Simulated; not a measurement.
Input:

ScF3:
```
CELL_PARAMETERS angstrom
      4.02136     0.00000     0.00000
      0.00000     4.02136     0.00000
      0.00000     0.00000     4.02136
ATOMIC_POSITIONS crystal
  Sc 0.00000 0.00000 0.00000
  F  0.00000 0.00000 0.50000
  F  0.50000 0.00000 0.00000
  F  0.00000 0.50000 0.00000
```

This is the PBEsol-relaxed structure.

All from DFT-PBEsol with PAW potentials, unless another level is named. Give the Poisson's ratio.

0.31.

Predict the elastic constants (relaxed ions, GPa).

C11 = 253, C12 = 18.3, C44 = 18.4.

Space group Pm-3m (ReO3 type). The first step of the workflow began from a Materials Project structure, measured or hypothetical; the Crystallography Open Database files this formula in space group No. 221, but the cells were not matched. Its standing as an ambient phase is unchecked. The cell was relaxed with PBEsol under the symmetry of its start; its stability against distortions is not shown here. The run is not spin-polarised.

Potentials: the earlier of the program's two PAW sets. The files were generated under PBE; for other functionals the program regenerates the frozen cores, and for LDA and PBEsol the local potential too.
